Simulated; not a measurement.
A generated cell, not matched to a known phase here, of ZnSiO₃: R-3, hexagonal axes (No. 148), hR10; a = b = 4.7588 Å, c = 13.7613 Å, α = β = 90.00°, γ = 120.00°; Zn 6c (0.000, 0.000, 0.369); Si 6c (0.000, 0.000, 0.160); O 18f (0.324, 0.039, 0.239). Level of theory: PBEsol (plane waves to 420 eV, PAW, scalar-relativistic). Element references, the lowest calculated here: Si (Fd-3m), Zn (P6₃/mmc), O (C2/m, ferromagnetic, forced by one molecule a cell; α-O2 is antiferromagnetic); gases are represented by their molecular solids.

Total energies (eV/atom, σ → 0; comparable only within this code, potentials and settings):

| phase | E (eV/atom) |
|---|---|
| ZnSiO3 (R-3) | -1117.700 |
| Si (Fd-3m) | -621.492 |
| Zn (P6₃/mmc) | -3280.905 |
| O (C2/m) | -558.291 |
| ZnO (P6₃mc) | -1921.065 |

### Question
What is the formation energy of this R-3 form of ZnSiO3 from the elements?

### Answer
E_f = -1117.700 − [1 × (-3280.905) + 1 × (-621.492) + 3 × (-558.291)] / 5 = -2.25 eV/atom (-11.2 eV per formula unit).

A lower structure of this composition may exist.

Static energies, no anion corrections, no zero-point energy. Values are rounded to 0.01 eV/atom. Not shown to be the ambient phase of their composition (a lower form may be missing, and a cell relaxed within its start's symmetry can be a saddle point): ZnSiO3 (R-3). The compounds carry no spin polarisation.
